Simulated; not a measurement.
Input file for the unnamed code:

Unnamed-code input:
```yaml
crystal:
  lattice:
    - [4.0251605344, 0.0, 0.0]
    - [0.0, 4.0251605344, 0.0]
    - [0.0, 0.0, 4.0251605344]
  atoms:
    - { symbol: Sn, position: [0.0, 0.0, 0.0] }
    - { symbol: Pt, position: [0.5, 0.5, 0.0] }
    - { symbol: Pt, position: [0.0, 0.5, 0.5] }
    - { symbol: Pt, position: [0.5, 0.0, 0.5] }
kpoints:
  mp_grid: { grid: [10, 10, 10] }
  band_path:
    path:
      - [[0.0, 0.0, 0.0], [0.0, 0.5, 0.0], [0.5, 0.5, 0.0], [0.0, 0.0, 0.0], [0.5, 0.5, 0.5], [0.0, 0.5, 0.0]]  # Γ-X-M-Γ-R-X
      - [[0.5, 0.5, 0.5], [0.5, 0.5, 0.0]]  # R-M
    npoints: 18
hamiltonian:
  xc: r2scan
  pseudopotentials: { kind: paw }
scf:
  n_extra_bands: 8
  convergence: { dr2_threshold: 0.0000000001 }
  occupations: { method: gaussian, width: 0.1 }
checkpoint: { write: metal.run }
output:
  forces: true
  stress: true
  eigenvalues: true
  cutoff_correction: 700 eV
  dos:
    e_range: [-15.0, 12.0]
    de: 0.05
    nscf_kmesh: { grid: [16, 16, 16] }
    projected: { site_lists: { cell: [Pt, Sn] } }
```

Output (shortened):

```
Pseudopotentials: kind: paw
Pseudopotential: Sn, paw, valence charge 14
Pseudopotential: Pt, paw, valence charge 18
Functional definition: r2SCAN
Crystal: 4 atoms, lattice volume = 65.215 Å³
Basis set: ecut = 500 eV, 1647 PW (Γ), exchange–correlation on 120×120×120 points (64 copies of the dense FFT grid, shifted against one another)
Bands: 42, of which v1, the nominal top of the filled ones, is band 34 counted from 1 (33 counted from 0)
Symmetry: 48 space group operations
Space group: Pm-3m (ITA 221), of the structure as read, at distance tolerance 4.0e-5 Å
k-points: 56 of 1000
PAW frozen core: Sn, regenerated for the run's functional
PAW frozen core: Pt, regenerated for the run's functional
Initial wavefunctions: pseudopotential atomic-orbital guess
Eigensolver: davidson
Functional: x = r2scan, c = r2scan; τ floored in thin density (d = 2e-4 eV/Å³)
SCF iter   1: F=—  HF=-43650.591879 eV  |F-HF|=—  |Δ(HF+E_count)|=         —  Δρ=1.55e-2  dr2=1.99e-1  dr2_τ=3.69e-2  ethr=1.77e-3  ⟨swp⟩=6.0  Hψ=9119  notcnv=0  defer=6
all-band conjugate gradients solve this SCF's bands
preconditioner: auto → Kerker (q_TF=auto, 2.747 Å⁻¹)
SCF iter   2: F=—  HF=-43650.582858 eV  |F-HF|=—  |Δ(HF+E_count)|=   9.02e-3  Δρ=6.37e-3  dr2=3.59e-2  dr2_τ=3.70e-3  ethr=2.93e-4  ⟨swp⟩=2.4  Hψ=3676  notcnv=0  defer=158
SCF iter   3: F=—  HF=-43650.579350 eV  |F-HF|=—  |Δ(HF+E_count)|=   3.51e-3  Δρ=2.00e-3  dr2=3.64e-3  dr2_τ=6.06e-5  ethr=5.28e-5  ⟨swp⟩=2.0  Hψ=2894  notcnv=0  defer=158
SCF iter   4: F=—  HF=-43650.579147 eV  |F-HF|=—  |Δ(HF+E_count)|=   2.03e-4  Δρ=5.17e-4  dr2=2.03e-4  dr2_τ=8.74e-6  ethr=5.35e-6  ⟨swp⟩=2.0  Hψ=2995  notcnv=0  defer=158
SCF iter   5: F=—  HF=-43650.579179 eV  |F-HF|=—  |Δ(HF+E_count)|=   3.27e-5  Δρ=1.62e-4  dr2=2.56e-5  dr2_τ=1.28e-6  ethr=2.98e-7  ⟨swp⟩=2.1  Hψ=3194  notcnv=0  defer=158
SCF iter   6: F=—  HF=-43650.579178 eV  |F-HF|=—  |Δ(HF+E_count)|=   9.77e-7  Δρ=3.52e-5  dr2=8.92e-7  dr2_τ=7.77e-8  ethr=3.77e-8  ⟨swp⟩=2.0  Hψ=3381  notcnv=0  defer=158
SCF iter   7: F=—  HF=-43650.579183 eV  |F-HF|=—  |Δ(HF+E_count)|=   4.59e-6  Δρ=1.85e-5  dr2=2.74e-7  dr2_τ=9.23e-9  ethr=1.31e-9  ⟨swp⟩=2.0  Hψ=3330  notcnv=0  defer=158
SCF iter   8: F=—  HF=-43650.579183 eV  |F-HF|=—  |Δ(HF+E_count)|=   1.23e-7  Δρ=4.91e-6  dr2=1.99e-8  dr2_τ=1.31e-9  ethr=4.04e-10  ⟨swp⟩=2.0  Hψ=3141  notcnv=0  defer=158
SCF iter  10: F=-43650.579183 eV  HF=-43650.579183 eV  |F-HF|=4.37e-11  |Δ(HF+E_count)|=  6.40e-10  Δρ=2.51e-7  dr2=3.46e-11  dr2_τ=2.09e-12  ethr=1.00e-12  ⟨swp⟩=9.7  Hψ=10169  notcnv=0
SCF 1 converged in 10 iterations: F = -43650.579183 eV  dr2 = 3.46e-11
NSCF: frozen V_eff on 110 k-points
NSCF: frozen V_eff on 165 k-points
SCF converged after 10 iterations
Free energy (F): -43650.579183 eV
Harris-Foulkes:  -43650.579183 eV  (|F-HF|=4.37e-11)
Internal energy: -43650.573802 eV  (E = F + TS)
E sigma→0 (E₀):  -43650.576492 eV
Entropy (-TS):   -0.005381 eV (-1.345 meV/atom)
Estimated correction to a cutoff of 700 eV: -0.005912 eV
Fermi energy:    21.004557 eV
--- Per-component energies (eV) ---
  E_band       = -513.594089
  E_kinetic    = 2106.722415
  E_local      = -5264.081984  (includes V_loc(G=0)·N_el)
  E_nonlocal   = 575.528740
  E_hartree    = 2191.081277
  E_xc         = -1125.732061
  E_vxc        = -1119.261929  (∫ρ·V_xc dr)
  E_paw        = -32605.422266  (= ΣΔE_a)
  E_vpaw       = -1266.478707  (= ΣTr[D̂ρ^β])
  E_aug_tail   = 0.000465  (compensation charges beyond the density's cutoff)
  E_vtau       = 71.814685  (kinetic-family band-sum trace: ∫τ·v_τ [+ j·A + Jᵃ·Aᵃ] dr)
  E_ewald      = -9528.711224
  E_core_change = 0.040836  (= ΣΔE_core)
  E_smearing   = -0.005381  (= −TS)
  E_closure    =  0.000000  (closes the sum)
  Σ components = -43650.579183   (vs F -43650.579183, Δ=0.00e0)
  [band-id]    e_kinetic+e_local+e_nonlocal+2·e_hartree+e_vxc+e_vpaw+e_augmentation_tail+e_vtau = -513.593761   (vs E_band -513.594089, Δ=3.28e-4)
--- Forces (eV/Å), atoms counted from 1 ---
  atom   1  Sn     0.00000000     0.00000000     0.00000000
  atom   2  Pt     0.00000000     0.00000000     0.00000000
  atom   3  Pt     0.00000000     0.00000000     0.00000000
  atom   4  Pt     0.00000000     0.00000000     0.00000000
  max |Σ_I F_I| component: 0.0 eV/Å
--- Stress (GPa, compression-positive) ---
       -0.000086       0.000000       0.000000
        0.000000      -0.000086       0.000000
        0.000000       0.000000      -0.000086
  P = ⅓ Tr σ = -0.0001 GPa (-0.001 kbar)
  The stress holds the Pulay correction. Without it, at fixed plane waves, as pw.x and ABINIT print it: P = -0.0602 GPa
  The stress includes an estimate of the error left by incomplete SCF convergence (largest component -0.0002 GPa).
--- Band table (eV; the first three rows and the last of 56) ---
  k-point 0: bands = ["-79.4465", "-79.4203", "-79.4203", "-33.2218", "-33.2218", "-33.2218", "-33.0853", "-33.0853", "-33.0853", "-32.9482", "-32.9482", "-32.9482", "-1.7580", "-1.7580", "-1.7430", "-1.7430", "-1.7430", "8.8005", "13.8347", "15.1944", "15.1944", "15.2666", "15.2666", "15.2666", "18.3052", "18.3052", "18.3052", "19.6705", "19.6705", "19.8152", "19.8152", "19.8152", "20.5387", "21.1482", "21.1482", "21.1482", "24.2279", "27.5075", "27.5075", "29.2454", "29.2454", "29.2454"]
  k-point 1: bands = ["-79.4459", "-79.4209", "-79.4203", "-33.2182", "-33.2182", "-33.2160", "-33.0864", "-33.0864", "-33.0856", "-32.9547", "-32.9510", "-32.9510", "-1.7565", "-1.7541", "-1.7427", "-1.7415", "-1.7415", "8.9172", "13.9091", "15.1054", "15.2940", "15.2961", "15.2989", "15.2989", "18.0620", "18.0620", "18.2505", "19.1568", "19.6647", "19.7534", "19.8507", "19.8507", "20.4304", "21.1486", "21.3677", "21.3677", "24.5070", "27.3207", "27.4850", "29.3192", "29.3192", "29.8174"]
  k-point 2: bands = ["-79.4443", "-79.4225", "-79.4203", "-33.2081", "-33.2081", "-33.1993", "-33.0895", "-33.0895", "-33.0863", "-32.9733", "-32.9582", "-32.9582", "-1.7526", "-1.7440", "-1.7420", "-1.7378", "-1.7378", "9.2612", "14.0705", "14.8250", "15.3780", "15.3813", "15.3813", "15.5832", "17.6574", "17.6574", "18.1033", "18.3104", "19.4632", "19.6147", "19.6147", "19.6260", "20.1354", "21.1495", "22.1130", "22.1130", "24.3834", "27.4246", "27.8959", "29.1590", "29.1590", "30.1341"]
  k-point 55: bands = ["-79.4290", "-79.4290", "-79.4290", "-33.2674", "-33.2195", "-33.2195", "-33.2195", "-32.9940", "-32.9940", "-32.9940", "-32.9377", "-32.9377", "-1.7588", "-1.7588", "-1.7588", "-1.7012", "-1.7012", "11.2265", "14.5648", "14.5648", "14.5648", "16.9723", "16.9723", "16.9723", "17.5673", "17.5673", "17.5673", "18.2778", "18.2778", "18.2778", "18.8408", "18.8408", "20.4809", "20.6688", "20.6688", "20.6688", "22.0724", "24.7808", "24.7808", "24.7808", "34.1232", "34.1232"]
  band table: 42 of 42 bands, residual norms ≤ 1.0e-3 eV
```

Cost: about 80 core-seconds (a rough figure) on shared cores.

The workflow started from a Materials Project entry (that database holds measured and hypothetical structures alike); the Crystallography Open Database files this formula in space group No. 221, but the cells were not matched. Its standing as an ambient phase is unchecked. The r²SCAN relaxation kept the symmetry of its start; whether a distortion lowers the energy is not shown. The run is not spin-polarised. Spin–orbit coupling is left out wherever it is not named.

Potentials: the later of the program's two PAW sets.

The unnamed code is a plane-wave DFT program.
